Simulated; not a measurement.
Y$_{2}$N in space group P4/mmm (No. 123; Y on 1a, Y on 1d, N on 1c) at seven volumes, LDA in a plane-wave PAW code, shape and atoms relaxed at each. One row is withheld.

```json
[
 {"V (Å³/atom)": "17.036", "P (GPa)": "12.62"},
 {"V (Å³/atom)": "17.598", "P (GPa)": "7.75"},
 {"V (Å³/atom)": "18.159", "P (GPa)": "3.57"},
 {"V (Å³/atom)": "18.721", "P (GPa)": "0.00"},
 {"V (Å³/atom)": "19.283", "P (GPa)": "?"},
 {"V (Å³/atom)": "19.844", "P (GPa)": "-5.68"},
 {"V (Å³/atom)": "20.406", "P (GPa)": "-7.91"}
]
```

Q: Fit the shown pressures and predict the withheld one.

A: Third-order Birch–Murnaghan: P = (3/2)B₀(x^(7/2) − x^(5/2))[1 + (3/4)(B′ − 4)(x − 1)] with x = (V₀/V)^(2/3). Least squares on the six rows gives V₀ = 18.721 Å³/atom, B₀ = 109.9 GPa, B′ = 4.17. At V = 19.283, x = 0.9805 and P = -3.06 GPa. The run itself gave -3.06 GPa.

The cell is a constructed one: a structure type filled with these elements; neither database checked (COD, Materials Project) lists it. Whether it is the stable phase at ambient conditions was not checked. The cell was relaxed with LDA under the symmetry of its start; its stability against distortions is not shown here. The run is not spin-polarised.

Potentials: the later of the program's two PAW sets.
